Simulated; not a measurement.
Tl₃GaF₆:
```xyz
10
Lattice="0.0000 4.4734 4.4734 4.4734 0.0000 4.4734 4.4734 4.4734 0.0000" Properties=species:S:1:pos:R:3 pbc="T T T"
Tl     2.2367     2.2367     2.2367
Tl     6.7101     6.7101     6.7101
Tl     4.4734     4.4734     4.4734
Ga     0.0000     0.0000     0.0000
F      1.8886     4.4734     4.4734
F      7.0582     4.4734     4.4734
F      4.4734     1.8886     4.4734
F      4.4734     7.0582     4.4734
F      4.4734     4.4734     1.8886
F      4.4734     4.4734     7.0582
```

Relaxed with r²SCAN+D4.

Problem. Give charges and volumes of the independent atoms from Bader basins, DFT-r²SCAN+D4 with PAW potentials.

Solution. 

| atom | Bader charge (e) | Bader volume (Å³) |
|---|---|---|
| Tl1 | +0.88 | 30.4 |
| Tl3 | +0.90 | 24.7 |
| Ga4 | +2.18 | 6.3 |
| F5 | -0.81 | 14.5 |

Space group Fm-3m. The workflow started from a Materials Project entry (that database holds measured and hypothetical structures alike); the Crystallography Open Database copy checked does not list it. Whether it is the stable phase at ambient conditions was not checked. The cell was relaxed with r²SCAN+D4 under the symmetry of its start; its stability against distortions is not shown here. Spin–orbit coupling is left out wherever it is not named.

Potentials: the later of the program's two PAW sets.
